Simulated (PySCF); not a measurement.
# C2H6Al (SMILES [CH3][Al][CH3], multiplicity 2): values from several kinds of calculation

**Molecular properties.** Dipole moment: 0.44 D (PBE/def2-TZVPD, PySCF) [1]. Dipole moment: 0.39 D (r2SCAN/def2-TZVPD, PySCF) [1]. Dipole moment: 0.41 D (ωB97X/def2-TZVPD, PySCF) [1]. Mean static polarisability: 72.8 bohr³ (PBE/def2-TZVPD, PySCF) [1]. Mean static polarisability: 69.7 bohr³ (r2SCAN/def2-TZVPD, PySCF) [1]. Mean static polarisability: 67.5 bohr³ (ωB97X/def2-TZVPD, PySCF) [1].

[1] gas phase, geometry B3LYP-D3(BJ)/def2-TZVP.

Levels differ between rows, so values are not all on one footing.
